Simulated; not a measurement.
LiBr:
Space group Fm-3m (No. 225); a = b = c = 5.4801 Å, α = β = γ = 90.00°

```tsv
atom	site	symmetry	x	y	z
Li	4a	m-3m	0.0000	0.0000	0.0000
Br	4b	m-3m	0.5000	0.5000	0.5000
```
(The calculation used a cell of 2 atoms; values per cell refer to that cell.)

Relaxed with r²SCAN.

**Question.** Decompose the optical modes at the zone centre into irreducible representations, and say which are infrared and Raman allowed.

**Answer.** Point group m-3m: Γ_opt = T1u. Infrared: T1u. Raman: none.

**Question.** Assign frequencies (DFPT, plane-wave PAW r²SCAN; without the LO–TO term).

**Answer.** T1u 159 cm⁻¹.

The cell was relaxed with r²SCAN under the symmetry of its start; phonons on a q-mesh show no instability.

Potentials: the later of the program's two PAW sets.
